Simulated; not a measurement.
Ir (fcc (Cu type)), relaxed and computed with several functionals (plane waves, PAW). Much of their spread follows the volume that each gives.

| functional | V (Å³/atom) | B₀ by P(V) fit (GPa) |
|---|---|---|
| PBEsol | 14.05 | 387 |
| LDA | 13.84 | ? |
| PBE | 14.49 | 348 |
| r²SCAN | 14.21 | 378 |

Q: Fit a straight line to ln B₀ against ln V and predict the withheld value.

A: Least squares on the 3 shown rows: ln B₀ = -3.53 × ln V + (15.293), with a scatter of 1 %. For LDA this gives 411. The run itself gave 405, so the line, extended here to a volume below those fitted, overshoots by slightly more than its scatter.

All cells were relaxed under the symmetry of their starts (and spin orders); stability against distortions was not tested throughout. Rows with no word on spin ran without spin polarisation. Spin–orbit coupling is left out wherever it is not named.

Potentials: the earlier of the program's two PAW sets. The files were generated under PBE; for other functionals the program regenerates the frozen cores, and for LDA and PBEsol the local potential too.

The program is a plane-wave DFT code.
